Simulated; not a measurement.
Li2Se (anti-fluorite), relaxed and computed with several functionals (plane waves, PAW).

| functional | a (Å) | gap (eV) | B₀ by P(V) fit (GPa) |
|---|---|---|---|
| PBEsol | 5.945 | 2.82 | 35.1 |
| LDA | 5.849 | 2.74 | 38.5 |
| PBE | 6.006 | 2.98 | 33.7 |
| HSE06 | 5.969 | 3.81 | 35.7 |
| r²SCAN | 5.985 | 3.48 | 35.3 |

All cells were relaxed under the symmetry of their starts (and spin orders); stability against distortions was not tested throughout. Spin–orbit coupling is left out wherever it is not named.

Potentials: the later of the program's two PAW sets.

The program is a plane-wave DFT code.
